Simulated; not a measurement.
# CuN: reading a single point

```
Cu N
1.0
     4.16233    2.08117    2.08117
     2.08117    4.16233    2.08117
     2.08117    2.08117    4.16233
Cu N
2 2
Direct
  0.00000 0.00000 0.00000
  0.50000 0.50000 0.50000
  0.25000 0.25000 0.25000
  0.75000 0.75000 0.75000
```

Single point with PBE, with U_eff = 6.6 eV on Cu d (all-electron-ortho-atomic projectors), collinear spin. Cutoff 420 eV, PAW datasets, 7×7×7 Γ-centred k mesh, gaussian filling (width 0.0586 eV).

The state carries no moments; the state need not be the lowest.

(1) Describe some of the short contacts.

(2) What happens at the Fermi level?

(3) Which element gives electrons and which takes them?

(4) What does the stress say?

Origin: a known structure type with other elements, at an estimated volume, so it need not be a known compound. Caveats: the k mesh is coarse if the cell is a metal.

Answers

(1) Cu–N at 2.08 Å: least valence density 0.52 e/Å³ and ELF 0.23 there. These are pseudo-fields; inside the PAW spheres they differ from the all-electron ones.

(2) It is a metal, with about 2.2 states/eV a cell as the mean within 0.25 eV of the Fermi level, mostly N p (73 %) and Cu d (21 %).

(3) Bader charges in e: Cu +0.89, N -0.89. In the mean Cu gives up most and N takes most.

(4) The pressure is 8.5 GPa (compression positive), so with the atoms held at these fractions the cell would first expand.

The run behind this (4 atoms in its input) took 39 s on one thread (processor not recorded). The program was a development build.
